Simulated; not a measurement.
Input file for the program:

Input:
```yaml
crystal:
  lattice:
    - [-1.9247930586, 1.9247930586, 4.8687941641]
    - [1.9247930586, -1.9247930586, 4.8687941641]
    - [1.9247930586, 1.9247930586, -4.8687941641]
  atoms:
    - { symbol: Y, position: [0.0, 0.0, 0.0] }
    - { symbol: Co, position: [0.75, 0.25, 0.5] }
    - { symbol: Co, position: [0.25, 0.75, 0.5] }
    - { symbol: Si, position: [0.6295088146, 0.6295088146, 0.0] }
    - { symbol: Si, position: [0.3704911854, 0.3704911854, 0.0] }
kpoints:
  mp_grid: { grid: [15, 15, 15] }
  band_path:
    path:
      - [[0.0, 0.0, 0.0], [0.0, 0.0, 0.5], [0.25, 0.25, 0.25], [0.0, 0.5, 0.0], [0.0, 0.0, 0.0], [0.5, 0.5, -0.5], [0.2890719663, 0.7109280337, -0.2890719663]]  # Γ-X-P-N-Γ-M-S
      - [[-0.2890719663, 0.2890719663, 0.2890719663], [0.0, 0.0, 0.0]]  # S_0-Γ
      - [[0.0, 0.0, 0.5], [-0.0781439325, 0.0781439325, 0.5]]  # X-R
      - [[0.5, 0.5, -0.0781439325], [0.5, 0.5, -0.5]]  # G-M
    npoints: 12
hamiltonian:
  xc: r2scan
  pseudopotentials: { paw: { folder: ./paw }, kind: paw }
scf:
  n_extra_bands: 10
  convergence: { dr2_threshold: 0.0000000001 }
  occupations: { method: gaussian, width: 0.05 }
checkpoint: { write: metal.run }
output:
  forces: true
  stress: true
  eigenvalues: true
  cutoff_correction: 700 eV
  dos:
    e_range: [-15.0, 12.0]
    de: 0.05
    nscf_kmesh: { grid: [23, 23, 23] }
    projected: { site_lists: { cell: [Co, Si, Y] } }
```

Output (shortened):

```
basis.fft_grid_basis auto: the FFT boxes are laid along the combinations [[1, 0, 1], [0, 1, 1], [0, 0, 1]] of the cell's own vectors, 3.850, 3.850 and 5.578 Å …
Pseudopotential: Y, paw, valence charge 11
Pseudopotential: Co, paw, valence charge 17
Pseudopotential: Si, paw, valence charge 4
Functional definition: r2SCAN
Crystal: 5 atoms, lattice volume = 72.152 Å³
Basis set: ecut = 500 eV, 1805 PW (Γ), FFT grids on a1+a3, a2+a3, a3, exchange–correlation on 120×120×180 points (64 copies of the dense FFT grid, shifted against one another)
Bands: 37, of which v1, the nominal top of the filled ones, is band 27 counted from 1 (26 counted from 0)
Symmetry: 16 space group operations
Space group: I4/mmm (ITA 139), of the structure as read, at distance tolerance 4.2e-5 Å
k-points: 288 of 3375
iter 1 solved again at ethr=1.63e-3 eV; its pass at ethr=3.10e-3 eV (dr2=8.66e-1 eV) is discarded
SCF iter   1: F=—  HF=-15404.304667 eV  |F-HF|=—  |Δ(HF+E_count)|=         —  Δρ=4.00e-2  dr2=8.69e-1  dr2_τ=1.20e-1  ethr=1.63e-3  ⟨swp⟩=1.5  Hψ=56086  notcnv=0
preconditioner: auto → Kerker (q_TF=auto, 2.592 Å⁻¹)
SCF iter   2: F=—  HF=-15404.871123 eV  |F-HF|=—  |Δ(HF+E_count)|=   5.66e-1  Δρ=5.81e-2  dr2=2.51e0  dr2_τ=1.24e-2  ethr=1.63e-3  ⟨swp⟩=2.4  Hψ=18269  notcnv=0
SCF iter   3: F=—  HF=-15405.417687 eV  |F-HF|=—  |Δ(HF+E_count)|=   5.47e-1  Δρ=1.04e-1  dr2=5.26e0  dr2_τ=5.63e-2  ethr=1.63e-3  ⟨swp⟩=3.0  Hψ=24115  notcnv=0  defer=895  recentre
SCF iter   4: F=—  HF=-15404.811888 eV  |F-HF|=—  |Δ(HF+E_count)|=   6.06e-1  Δρ=1.69e-2  dr2=1.76e-1  dr2_τ=2.79e-3  ethr=1.63e-3  ⟨swp⟩=3.0  Hψ=18743  notcnv=0  defer=914
SCF iter   5: F=—  HF=-15404.804997 eV  |F-HF|=—  |Δ(HF+E_count)|=   6.89e-3  Δρ=6.22e-3  dr2=1.58e-2  dr2_τ=5.51e-4  ethr=3.33e-4  ⟨swp⟩=2.3  Hψ=17032  notcnv=0  defer=927
SCF iter   6: F=—  HF=-15404.810207 eV  |F-HF|=—  |Δ(HF+E_count)|=   5.21e-3  Δρ=3.20e-3  dr2=5.06e-3  dr2_τ=1.15e-4  ethr=2.97e-5  ⟨swp⟩=2.1  Hψ=15589  notcnv=0  defer=927
SCF iter   7: F=—  HF=-15404.810362 eV  |F-HF|=—  |Δ(HF+E_count)|=   1.55e-4  Δρ=1.02e-3  dr2=6.88e-4  dr2_τ=5.50e-6  ethr=9.54e-6  ⟨swp⟩=2.0  Hψ=12963  notcnv=0  defer=927
SCF iter   8: F=—  HF=-15404.810428 eV  |F-HF|=—  |Δ(HF+E_count)|=   6.57e-5  Δρ=5.48e-4  dr2=1.74e-4  dr2_τ=1.22e-6  ethr=1.30e-6  ⟨swp⟩=1.2  Hψ=9924  notcnv=0  defer=927
SCF iter  14: F=-15404.810426 eV  HF=-15404.810426 eV  |F-HF|=1.27e-11  |Δ(HF+E_count)|=  7.28e-12  Δρ=1.03e-7  dr2=1.13e-11  dr2_τ=4.37e-13  ethr=1.00e-12  ⟨swp⟩=9.6  Hψ=47157  notcnv=0
SCF 1 converged in 14 iterations: F = -15404.810426 eV  dr2 = 1.13e-11
NSCF: frozen V_eff on 112 k-points
NSCF: frozen V_eff on 936 k-points
SCF converged after 14 iterations
Free energy (F): -15404.810426 eV
Harris-Foulkes:  -15404.810426 eV  (|F-HF|=1.27e-11)
Internal energy: -15404.808099 eV  (E = F + TS)
E sigma→0 (E₀):  -15404.809262 eV
Entropy (-TS):   -0.002327 eV (-0.465 meV/atom)
Estimated correction to a cutoff of 700 eV: -0.005318 eV
Fermi energy:    14.036030 eV
--- Per-component energies (eV) ---
  E_band       = -700.022303
  E_kinetic    = 996.278372
  E_local      = -8250.001400  (includes V_loc(G=0)·N_el)
  E_nonlocal   = 947.793197
  E_hartree    = 3691.095338
  E_xc         = -458.527717
  E_vxc        = -598.477431  (∫ρ·V_xc dr)
  E_paw        = -7043.033659  (= ΣΔE_a)
  E_vpaw       = -1214.129646  (= ΣTr[D̂ρ^β])
  E_aug_tail   = -0.000115  (compensation charges beyond the density's cutoff)
  E_vtau       = 36.324196  (kinetic-family band-sum trace: ∫τ·v_τ [+ j·A + Jᵃ·Aᵃ] dr)
  E_ewald      = -5287.514884
  E_core_change = -0.897229  (= ΣΔE_core)
  E_smearing   = -0.002327  (= −TS)
  E_closure    =  0.000000  (closes the sum)
  Σ components = -15404.810426   (vs F -15404.810426, Δ=0.00e0)
  [band-id]    e_kinetic+e_local+e_nonlocal+2·e_hartree+e_vxc+e_vpaw+e_augmentation_tail+e_vtau = -700.022152   (vs E_band -700.022303, Δ=1.51e-4)
--- Forces (eV/Å), atoms counted from 1 ---
  atom   1  Y      0.00000000     0.00000000     0.00000000
  atom   2  Co     0.00000000     0.00000000     0.00000000
  atom   3  Co     0.00000000     0.00000000     0.00000000
  atom   4  Si     0.00000000     0.00000000     0.00103036
  atom   5  Si     0.00000000     0.00000000    -0.00103036
  max |Σ_I F_I| component: 6.07e-18 eV/Å
--- Stress (GPa, compression-positive) ---
       -0.000373       0.000000       0.000000
        0.000000      -0.000373       0.000000
        0.000000       0.000000      -0.001262
  P = ⅓ Tr σ = -0.0007 GPa (-0.007 kbar)
--- Band table (eV; the first three rows and the last of 288) ---
  k-point 0: bands = ["-84.3554", "-84.3432", "-46.3442", "-46.3442", "-46.2775", "-46.2775", "-46.1137", "-46.0989", "-29.5859", "-8.9794", "-8.9403", "-8.9403", "2.3105", "6.8613", "7.8781", "10.5189", "10.5189", "10.9824", "11.0254", "11.7769", "11.7769", …
  k-point 1: bands = ["-84.3551", "-84.3435", "-46.3445", "-46.3410", "-46.2808", "-46.2772", "-46.1134", "-46.0992", "-29.5849", "-8.9772", "-8.9506", "-8.9477", "2.4078", "6.8422", "7.9631", "10.3787", "10.5304", "11.0119", "11.0406", "11.5254", "11.8712", …
  k-point 2: bands = ["-84.3543", "-84.3442", "-46.3456", "-46.3321", "-46.2900", "-46.2764", "-46.1124", "-46.1001", "-29.5822", "-8.9782", "-8.9712", "-8.9685", "2.6874", "6.7979", "8.1886", "10.0560", "10.5665", "10.9072", "11.0188", "11.1510", "12.0542", …
  k-point 287: bands = ["-84.3552", "-84.3433", "-46.3435", "-46.3434", "-46.2783", "-46.2782", "-46.1136", "-46.0990", "-29.5848", "-9.0030", "-8.9499", "-8.9390", "3.8604", "3.9696", "9.0569", "10.4373", "10.4690", "11.0410", "11.1954", "11.3256", …
```

Cost: about 6 core-minutes (a rough figure) on shared cores.

The workflow started from a Materials Project entry (that database holds measured and hypothetical structures alike); the Crystallography Open Database copy checked does not list it. Its standing as an ambient phase is unchecked. The cell was relaxed with r²SCAN under the symmetry of its start; its stability against distortions is not shown here. The run is not spin-polarised. Spin–orbit coupling is left out wherever it is not named.

Potentials: the earlier of the program's two PAW sets. The files were generated under PBE; for other functionals the program regenerates the frozen cores, and for LDA and PBEsol the local potential too.

The program is a plane-wave DFT code.
